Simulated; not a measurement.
## Cd₃Te₂Se and its competing phases

Theory: DFT PBE, scalar-relativistic, plane waves, PAW. All cells share a 420 eV cutoff and Γ-centred k meshes spaced at most about 0.3 Å⁻¹ (2π included). No spin polarisation.

The zero of energy is the elements' standard structures at the same level; no fitted shifts are applied.

Temperature and zero-point effects are left out. These runs have no spin–orbit coupling, which can matter for Te. The reference forms of Se and Te are held partly by dispersion forces, which this level lacks.

The competitors are the elements and 9 reference phases of this chemical system (from databases or known types, among them Cd2TeSe, Cd4Te3Se, Cd4TeSe3, CdSe, CdSe2, CdTe, Te3Se, TeSe), relaxed at the same level; other known phases may be missing.

The candidate was reached from: Te and Se ordered on zinc blende sites.

```
Cd Te Se
1.0
     4.58280    0.00000    0.00000
    -2.29140    3.96882    0.00000
     0.00000    0.00000   11.21911
Cd Te Se
3 2 1
Direct
  0.00000 0.00000 0.99945
  0.33333 0.66667 0.65386
  0.66667 0.33333 0.34615
  0.00000 0.00000 0.74511
  0.66667 0.33333 0.09070
  0.33333 0.66667 0.41473
```

**Question.** Where does it stand against these competitors?

**Answer.** Not stable. Its formation energy is -0.506 eV/atom. The lowest competing mixture at this composition is this:

```
phase      space group             source  share of atoms  ΔE_f (eV/atom)
 CdSe  F-43m (No. 216)  Materials Project          0.3333          -0.633
 CdTe  F-43m (No. 216)                COD          0.6667          -0.464
```

The mixture lies at -0.520 eV/atom, and the candidate lies 14 meV/atom above it (15 meV/atom from unrounded values). The candidate matches no cell in the subsets of the Crystallography Open Database and the Materials Project at hand. Such a margin is small enough for a metastable phase. Whether it is a true minimum wasn't tested by phonons.
